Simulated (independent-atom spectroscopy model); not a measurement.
**Microprobe k-ratios of MgMn₂V₂O₈**

Material: MgMn₂V₂O₈, density 3.573 g/cm³ (from a DFT-relaxed cell). Simulated microprobe data: single-scattering Monte Carlo (8000 tracks, Dirac elastic cross sections, Joy-Luo stopping), k-ratios against notional pure-element standards, absorption on the way out, no fluorescence or Coster-Kronig feeding. H to Be give no line. Absorption of lines under 1 keV comes from tables that are poor there, so their k-ratios are uncertain by tens of per cent; lines near an edge of the matrix are ill-defined too.

Beam 10 keV at normal incidence, take-off angle 52.5°.

```
 line  mass share (%)  k-ratio  k / mass fraction  escaping fraction  mean depth (nm)
Mg Kα             6.7   0.0529               0.79               0.70              250
Mn Kα            30.2    0.262               0.87               0.99              140
 V Kα            28.0    0.247               0.88               0.99              170
 O Kα            35.2    0.238               0.68               0.50              270
```

Run: 0.50 s of CPU time on 1 thread of Intel(R) Xeon(R) Processor @ 2.60GHz (shared host), peak memory 0.87 GiB. The time includes the standards where they had not yet been cached.
